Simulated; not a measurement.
LaN (rock salt)

```xyz
2
Lattice="0.0000 2.6257 2.6257 2.6257 0.0000 2.6257 2.6257 2.6257 0.0000" Properties=species:S:1:pos:R:3 pbc="T T T"
La     2.6257     2.6257     2.6257
N      0.0000     0.0000     0.0000
```

This relaxed cell (volume V₀) is scaled evenly in all directions, its shape held. Symmetry pins the atoms to their sites.

These are PBEsol (plane waves to 420 eV, PAW, scalar-relativistic) values and carry that method's errors. k mesh 15×15×15 (Γ-centred), Fermi-Dirac smearing 0.05 eV. Energies are smeared free energies. At this level the bands of LaN touch or barely overlap. LaN is run without spin polarisation. LaN was relaxed with its symmetry unable to fall. The relaxation of LaN began in P3_121 and ended in this group. The zero of ΔE is the relaxed starting cell.

Predict the ΔE (meV/atom) at V/V₀ = 0.976, 0.988, 1.024, 1.048, 1.060.


| V/V₀ | ΔE (meV/atom) |
|---|---|
| 0.976 | 4 |
| 0.988 | 1 |
| 1.024 | 4 |
| 1.048 | 16 |
| 1.060 | 24 |

(A scan under strain: stresses follow from slopes of the energy per volume, elastic moduli from its curvatures.)
